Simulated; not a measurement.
**Is this BC stable against decomposition?**

Computed with DFT PBE, scalar-relativistic, plane waves, PAW. All cells share a 420 eV cutoff and Γ-centred k meshes spaced at most about 0.3 Å⁻¹ (about 0.25 or finer for metals, 2π included). No spin polarisation.

Formation energies are uncorrected and refer to the elements' standard structures at the same level.

These are static total energies at zero pressure. The reference form of C is held partly by dispersion forces, which this level lacks.

The competitors are the elements and 3 reference phases of this chemical system (from databases or known types: B13C2, B4C, B6C), relaxed at the same level; other known phases may be missing.

The candidate was reached from: 3-, 4-connected net, elements by coordination, changed on relaxing.

```
CELL_PARAMETERS angstrom
-1.23677 2.48245 2.42704
1.23677 -2.48245 2.42704
1.23677 2.48245 -2.42704
ATOMIC_POSITIONS crystal
B 0.33582 0.71085 0.12497
B 0.58588 0.21085 0.87503
C 0.99886 0.32989 0.16896
C 0.16093 0.82989 0.83104
```

Task: Into what would it decompose?

Result: Its formation energy is 0.551 eV/atom. The lowest competing mixture at this composition is this:

```
phase  space group             source  share of atoms  ΔE_f (eV/atom)
    C            -            element          0.3750         -0.0002
  B4C   Cm (No. 8)  Materials Project          0.6250          -0.100
```

The lowest database cell of C (-0.0002) lies slightly below the reference, hence the non-zero entry.

The mixture lies at -0.063 eV/atom, and the candidate lies 0.61 eV/atom above it. The candidate matches no cell in the subsets of the Crystallography Open Database and the Materials Project at hand. The margin is far too high for a likely synthesis. It holds B–B chains (shortest 1.75 Å) and C–C chains (shortest 1.48 Å).
